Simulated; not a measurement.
AlAs (zinc blende, F-43m) at seven volumes, PBE (plane waves, PAW), scaled uniformly. One row is withheld.

| V (Å³/atom) | P (GPa) | gap on the k-mesh (eV) |
|---|---|---|
| 21.382 | 7.76 | 1.34 |
| 22.086 | 4.75 | 1.40 |
| 22.791 | 2.19 | 1.45 |
| 23.496 | 0.00 | 1.50 |
| 24.201 | ? | ? |
| 24.906 | -3.45 | 1.33 |
| 25.611 | -4.80 | 1.13 |

Fit the shown pressures and predict the withheld one.

P = (3/2)B₀(x^(7/2) − x^(5/2))[1 + (3/4)(B′ − 4)(x − 1)] with x = (V₀/V)^(2/3). Least squares on the six rows gives V₀ = 23.497 Å³/atom, B₀ = 67.1 GPa, B′ = 4.31. At V = 24.201, x = 0.9805 and P = -1.86 GPa. The run itself gave -1.86 GPa.

Do the same for the gap.

A parabola in y = ln(V/V₀) gives E_g = 1.47 + (-1.1)y + (-30)y² eV; at y = 0.0295 that is 1.41 eV. The run gave 1.55 eV, so one smooth curve does not hold; the edges may move to other bands or points.

The cell was relaxed with PBE under the symmetry of its start; phonons on a q-mesh show no instability. Spin–orbit coupling is left out wherever it is not named.

Potentials: the later of the program's two PAW sets.
